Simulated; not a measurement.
# Cd started on a Cs site in cubic perovskite CsSnI3, 40 atoms, charge +1

All numbers come from an electronic-structure code (PAW, plane waves, no spin–orbit coupling) at the single k point (¼, ¼, ¼) without its symmetry partners. The atoms were relaxed with PBEsol in a fixed cell; other functionals are single points on those atoms unless said otherwise. The valence top and gap of the host come from its small cell on a dense mesh, with the band extrema sought between the mesh points, lined up by the mean potential, PBEsol gap 0.15 eV, HSE06 gap 0.52 eV. The charge correction uses an assumed dielectric constant of 30.

Cell: a = 12.314 Å, b = 12.314 Å, c = 12.314 Å, α = 90.00°, β = 90.00°, γ = 90.00°.

Nearest atoms after relaxation, from the placed atom (for vacancies from the middle of the vacant sites): I at 2.90 Å, I at 2.93 Å, I at 2.93 Å, I at 2.98 Å, I at 2.99 Å.

Chemical potentials μ are those of reference phases of the elements at zero temperature by the same functional (the usual solids, diamond for C, grey Sn, and the molecules H2, N2, O2, F2, Cl2, Br2 and S8).

```
functional  E(defect) − E(host) − Σ nμ + q·E_VBM (eV)  monopole (eV)  alignment (eV)  formation energy at E_F = VBM (eV)  moment (μB)             wall time, shared host
    PBEsol                                       3.46           0.06           -0.08                                3.44  0 (no spin)  29 s on NVIDIA GB200 (relaxation)
     HSE06                                       3.37           0.06           -0.08                                3.35  0 (no spin)               29 s on NVIDIA GB200
```

(1) How does the monopole term follow by hand for this cubic cell?

All elements are taken at their own reference at once; growth conditions shift these energies, within the limits that competing phases set.

The ideal cubic host may itself distort, and that gain is in these energies.

One k point and a cell of this size can leave errors of several tenths of an eV in such numbers.

Results:

(1) q²·α·e²/(4πε₀)/(2εL) with the Madelung constant α = 2.837 and e²/4πε₀ = 14.40 eV·Å: 1 × 2.837 × 14.40 / (2 × 30 × 12.314) = 0.06 eV.
